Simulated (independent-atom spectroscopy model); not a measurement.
Angle-resolved photoemission from 0.53 nm W on SiO₂

Simulated: angle-resolved photoelectron peak ratio of a uniform film on a substrate, with effective attenuation lengths from TPP-2M inelastic mean free paths (nominal band gaps) corrected for elastic scattering by the single-scattering albedo, Dirac-Hartree-Slater cross sections, magic-angle geometry in the dipole approximation. Angles are from the surface normal. Film W (18.65 g/cm³) on SiO₂ (2.2 g/cm³), photon energy 9251.7 eV, peaks W 3p3/2 (film) and Si 1s (substrate).

Attenuation lengths: 5.82 nm for the film peak in the film, 6.16 nm for the substrate peak in the film and 15.2 nm in the substrate.

The ratio is R = R∞·[1 − exp(−d/(L_f cos θ))]/exp(−d/(L_s cos θ)), with L_f and L_s the first two lengths and R∞ = 5.131 the ratio of the bulk signals, which holds the third.

| emission angle (°) | film/substrate ratio |
| --- | --- |
| 0 | 0.487 |
| 10 | 0.495 |
| 20 | 0.519 |
| 30 | 0.566 |
| 40 | 0.644 |
| 45 | 0.700 |
| 50 | 0.775 |
| 55 | 0.875 |
